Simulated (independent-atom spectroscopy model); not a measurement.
## FeP₂: photoelectron survey

Material: FeP₂, density 5.206 g/cm³ (from a DFT-relaxed cell). Peak areas are calculated for a homogeneous solid (computed cross sections, dipole angular factors, TPP-2M paths, tabulated binding energies of the elements, no chemical shifts). The TPP-2M gap parameter is set to 0, which shortens the paths if the solid is an insulator. The tabulated P 2p energy lies about 5 eV above that of elemental phosphorus, near the values of phosphates. Listed are full shells bound by more than 14 eV, with kinetic energy above 150 eV and area above 1 % of the strongest (a doublet is listed only if both partners pass the cuts on binding and kinetic energy, and then whole if its stronger partner passes 1 %); Auger lines and the 2s levels of N, O and F are left out, and shallow levels are bands in real solids.

Conditions: photon energy 1253.6 eV, 54.7° between source and analyser.

Peaks as binding energy (eV) (assignment, relative intensity): 16.2 (P 3s, 3.5), 52.7 (Fe 3p, 27.3), 91.3 (Fe 3s, 10.8), 135.3 (P 2p3/2, 27.5), 136.2 (P 2p1/2, 14.0), 189.3 (P 2s, 33.8), 706.8 (Fe 2p3/2, 100.0), 719.9 (Fe 2p1/2, 50.7), 844.6 (Fe 2s, 30.2).
